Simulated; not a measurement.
```
CELL_PARAMETERS angstrom
      7.27219     0.00000     0.00000
      0.00000     7.27219     0.00000
      0.00000     0.00000     7.27219
ATOMIC_POSITIONS crystal
  In 0.25000 0.00000 0.50000
  In 0.50000 0.25000 0.00000
  In 0.50000 0.75000 0.00000
  In 0.75000 0.00000 0.50000
  In 0.00000 0.50000 0.75000
  In 0.00000 0.50000 0.25000
  P  0.25000 0.50000 0.00000
  P  0.00000 0.25000 0.50000
  P  0.00000 0.75000 0.50000
  P  0.75000 0.50000 0.00000
  P  0.50000 0.00000 0.75000
  P  0.50000 0.00000 0.25000
```

Question: Give the reciprocal lattice vectors (with 2π) and the volume of the Brillouin zone.

Answer: rows in 1/Å:
```
0.8640  0.0000  0.0000
0.0000  0.8640  0.0000
0.0000  0.0000  0.8640
```

Zone volume 0.6450 Å⁻³.

Question: Reduce the Γ-centred 6×6×6 Monkhorst–Pack mesh by symmetry and time reversal: how many points are left?

Answer: 20 of 216.

Relaxed structure: r2SCAN, not spin-polarised, no dispersion term. The cell is a decorated prototype, which may or may not be a known phase. Analysis: spglib and pymatgen, 0.01 Å.
